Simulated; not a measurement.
The relaxed structure here is a generated cell of TaAs: the first start was made by placing the elements on the sites of a structure type, and the end was not matched to a known phase here, so it may be hypothetical. Known forms of TaAs include space group No. 109.

The end point of a relaxation of TaAs. The numbers are results of PBEsol (plane waves to 420 eV, PAW, scalar-relativistic), not measurements.

```cif
data_As3Ta3
_chemical_formula_sum 'Ta3 As3'
_space_group_name_H-M_alt 'P 1'
_space_group_IT_number 1
_cell_length_a 5.59385
_cell_length_b 5.59385
_cell_length_c 4.21824
_cell_angle_alpha 90.000
_cell_angle_beta 90.000
_cell_angle_gamma 120.000
loop_
_space_group_symop_operation_xyz
  'x, y, z'
loop_
_atom_site_label
_atom_site_type_symbol
_atom_site_fract_x
_atom_site_fract_y
_atom_site_fract_z
_atom_site_occupancy
Ta1 Ta 0.50000 0.00000 0.00000 1
Ta2 Ta 0.50000 0.50000 0.00000 1
Ta3 Ta 0.00000 0.50000 0.00000 1
As1 As 0.00000 0.00000 0.00000 1
As2 As 0.33333 0.66667 0.50000 1
As3 As 0.66667 0.33333 0.50000 1
```

### Question
Determine the symmetry and give the standard cell with its independent sites.

### Answer
Space group P6/mmm (No. 191); a = b = 5.594 Å, c = 4.218 Å, α = β = 90.00°, γ = 120.00°

| atom | site | symmetry | x | y | z |
|---|---|---|---|---|---|
| Ta | 3f | mmm | 0.0000 | 0.5000 | 0.0000 |
| As | 1a | 6/mmm | 0.0000 | 0.0000 | 0.0000 |
| As | 2d | -6m2 | 0.3333 | 0.6667 | 0.5000 |

This is the AFLOW prototype AB_hP6_191_f_ad (B35, as in CoSn).

### Question
Give the shortest distances between elements (the closest pairs, up to four, under 3.6 Å).

### Answer
As–Ta 2.66 Å; Ta–Ta 2.80 Å; As–As 3.23 Å.

```json
{
 "volume_per_atom": "19.05 Å³",
 "band_gap": "zero (metallic)",
 "Density of states at the Fermi level": "about 0.40 states/eV/atom (0.05 eV Fermi–Dirac broadening, 10×10×11 k-mesh)"
}
```

No spin polarisation in the result.

The run could not lose the symmetry of its start: the end is stationary, and may be a saddle point rather than a minimum.

All atoms sit on sites fixed by symmetry, so only the cell could relax.
